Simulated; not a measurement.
Which arrangement of a defect in zincblende ZnSe is lowest?

Calculated with an electronic-structure code (density functional theory, PAW, plane waves); no spin–orbit coupling unless a column names it. Supercell Zn30Ca2Se32, charge 0, a = 11.267 Å, b = 11.267 Å, c = 11.267 Å, α = 90.00°, β = 90.00°, γ = 90.00°, the single k point (¼, ¼, ¼) without its symmetry partners. All starts hold the same atoms, so total energies compare directly. Each was relaxed with PBEsol in a fixed cell; other functionals are single points on PBEsol atoms.

Starts (places in fractions of the cell):
- start 1: Ca started on a Zn site and Ca started on a Zn site, 6.90 Å apart on the ideal sites at (0.500, 0.500, 0.500; 0.250, 0.250, 0.000)
- start 2: Ca started on a Zn site and Ca started on a Zn site, 3.98 Å apart on the ideal sites at (0.500, 0.500, 0.500; 0.250, 0.250, 0.500)
- start 3: Ca started on a Zn site and Ca started on a Zn site, 9.76 Å apart on the ideal sites at (0.500, 0.500, 0.500; 0.000, 0.000, 0.000)
- start 4: Ca started on a Zn site and Ca started on a Zn site, 5.63 Å apart on the ideal sites at (0.500, 0.500, 0.500; 0.000, 0.500, 0.500)

**Question.** Which start is likely to end lowest, and by about how much?

**Answer.** PBEsol: start 4, by 0.03 eV over the next; r²SCAN: start 4, by 0.03 eV over the next; HSE06: start 4, by 0.03 eV over the next.

| start | PBEsol energy above the lowest (eV) | r²SCAN energy above the lowest (eV) | HSE06 energy above the lowest (eV) | moment (μB; PBEsol, HSE06) | nearest atoms at the end (Å) |
| --- | --- | --- | --- | --- | --- |
| start 1 | 0.03 | 0.03 | 0.03 | 0 (no spin) | Se 2.71, Se 2.71, Se 2.72, Se 2.74 |
| start 2 | 0.05 | 0.06 | 0.06 | 0 (no spin) | Se 2.70, Se 2.72, Se 2.72, Se 2.73 |
| start 3 | 0.03 | 0.03 | 0.03 | 0 (no spin) | Se 2.71, Se 2.71, Se 2.71, Se 2.73 |
| start 4 | 0.00 | 0.00 | 0.00 | 0 (no spin) | Se 2.71, Se 2.72, Se 2.72, Se 2.73 |

The functionals agree on the lowest. The two lowest structures lie within 0.03 eV by HSE06, inside the errors of such a cell. In start 4 the two lie half a cell apart, so each meets a partner on both sides. By HSE06, against the pair started farthest apart (start 3), the nearest (start 2) lies 0.04 eV higher, and the lowest (start 4) binds by 0.03 eV; the far pair isn't yet free of its partner and images.

Nearest atoms count from the first placed atom, else from the first vacant site. Each end is a point of small forces, not tested as a minimum, and a lower structure may exist that no start reached.

Wall-clock times with 64 atoms in the input: PBEsol relaxation (4 runs), 8.7 to 17 s each; r2SCAN single point (4 runs), 10 to 13 s each; HSE06 single point (4 runs), 71 to 96 s each. They ran on one NVIDIA H100 GPU, with 4 threads of AMD EPYC 7R13. Launch command: `dft run in.yaml --threads 4 --pin off --max-ram 42750MiB --runs-dir r --events-out ev --progress --plain --backend cuda --devices 0, --max-vram 37GiB`. Each time covers all that its run computed. The hosts were shared with other jobs. The program was a development build.
